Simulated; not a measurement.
NaTl3 in space group I4/mmm (No. 139; Na on 2a, Tl on 4d, Tl on 2b), the unnamed program at the PBE level (PAW), all energies at zero smearing, with the estimated change up to a 700 eV cutoff added, with one set of potentials and settings (totals compare only within such a set). Cell of 4 atoms (1 Na, 3 Tl): -35819.195 eV.

```tsv
element	reference phase	E (eV/atom)
Na	P6_3/mmc, 2 atoms in the cell	-1486.4171
Tl	P6_3/mmc, 2 atoms in the cell	-11444.1498
```

Formation energy per atom, worked out: (-35819.195 − 1×(-1486.4171) − 3×(-11444.1498))/4 = -0.082 eV/atom (-8 kJ per mol of atoms), at 0 K, without zero-point energy or fitted corrections.

The workflow started from a Materials Project entry (that database holds measured and hypothetical structures alike); the Crystallography Open Database copy checked does not list it. With Na and Tl taken as one species the cell has the higher symmetry Fm-3m, so it may be an ordered model of a mixed-site phase. Its standing as an ambient phase is unchecked. Symmetry was held in the PBE relaxation; whether a distortion lowers the energy is not shown. The references are the lowest solids computed at this level, not always the standard phases. Spin–orbit coupling is left out wherever it is not named.

Potentials: the later of the program's two PAW sets.
